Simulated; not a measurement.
**GdGe$_{2}$: input and output**

Input file of the program:

```yaml
crystal:
  lattice:
    - [3.983611, 0.0, 0.0]
    - [-1.991805, 3.449913, 0.0]
    - [0.0, 0.0, 4.312047]
  atoms:
    - { symbol: Ge, position: [0.3333, 0.6667, 0.5] }
    - { symbol: Ge, position: [0.6666, 0.3333, 0.5] }
    - { symbol: Gd, position: [0.0, 0.0, 0.0], spin: 7.07 }
kpoints:
  mp_grid: { grid: [3, 3, 3], shift: [0, 0, 0] }
magnetization:
  spin_polarized: true
scf:
  occupations: { method: fermi_dirac }
hamiltonian:
  pseudopotentials: { kind: paw }
  xc: hse06
basis:
  ecutwfc: 420
  fft_grid_basis: typed
output:
  forces: true
  stress: true
  eigenvalues: true
  bader: true
  populations: true
  elf: true
  write_potential: true
  volumetric_format: npy
  dos:
    e_range: [-12, 8]
    de: 0.05
    projected: { site_lists: { Gd: [Gd], Ge: [Ge] } }
```

Magnetic state (reached from a saved solution, and it need not be the lowest): Gd3 up.

Excerpt of what it printed:

```
Magnetization: 7.0829 μB (26.5415 up, 19.4585 down)
Absolute magnetization: 7.1872 μB (∫|ρ↑−ρ↓|, with the PAW one-centre terms)
Spin contamination: 0.0247 ħ² per cell (⟨S²⟩ above its minimum at these occupations)
Per-site moments (μB) at R_I (Å): [(-0.0119, 0.9486), (-0.0119, 0.9486), (7.0672, 1.3003)]
Free energy (F): -17927.9414 eV
Frozen-core exchange: fock
Harris-Foulkes:  -17927.9414 eV  (|F-HF|=2.18e-11)
Internal energy: -17927.9157 eV  (E = F + TS)
E sigma→0 (E₀):  -17927.9286 eV
Entropy (-TS):   -0.0257 eV (-8.570 meV/atom)
Fermi energy:    14.5183 eV
--- Per-component energies (eV) ---
  E_band       = -250.8187
  E_kinetic    = 630.0018
  E_local      = -6201.1496  (includes V_loc(G=0)·N_el)
  E_nonlocal   = 1124.7456
  E_hartree    = 2713.2858
  E_xc         = -312.1074
  E_vxc        = -309.9249  (∫ρ·V_xc dr)
  E_exx        = -167.8041  (= α·E_x^exact, valence–valence)
  E_paw        = -10398.9416  (= ΣΔE_a)
  E_vpaw       = -585.4554  (= ΣTr[D̂ρ^β])
  E_aug_tail   = 0.0006  (compensation charges beyond the density's cutoff)
  E_ewald      = -5315.6520
  E_core_change = -0.2949  (= ΣΔE_core)
  E_smearing   = -0.0257  (= −TS)
--- Stress (GPa, compression-positive) ---
       25.4280       0.0000       0.0000
        0.0000      25.4375       0.0000
        0.0000       0.0000      -4.4116
  P = ⅓ Tr σ = 15.4846 GPa (154.846 kbar)
--- Löwdin populations: 3 sites ---
  site symbol       q [e]    m [muB]
     0     Ge     14.1799    -0.0317
     1     Ge     14.1799    -0.0317
     2     Gd     17.5284     7.1493
  spilling = 0.0024 (of n_electrons = 46.0000)
--- Bader charges: 3 sites ---
  site symbol  charge [e]  shift [e]    m [muB]
     0     Ge     -0.7569     0.0000    -0.0072
     1     Ge     -0.7569     0.0000    -0.0072
     2     Gd      1.5138     0.0000     7.0973
```

Total energies depend on the potentials used, so only differences within one code and one set of settings carry meaning.

Origin: a known structure type with other elements, at an estimated volume, so it need not be a known compound. Caveats: the exchange threshold is loose for a stress; the SCF threshold is loose for a stress; hybrid functional on a coarse k mesh; atoms or cell far from equilibrium.

The run behind this (3 atoms in its input) took 41 s (wall time) on 2 threads (processor not recorded). The program was a development build.
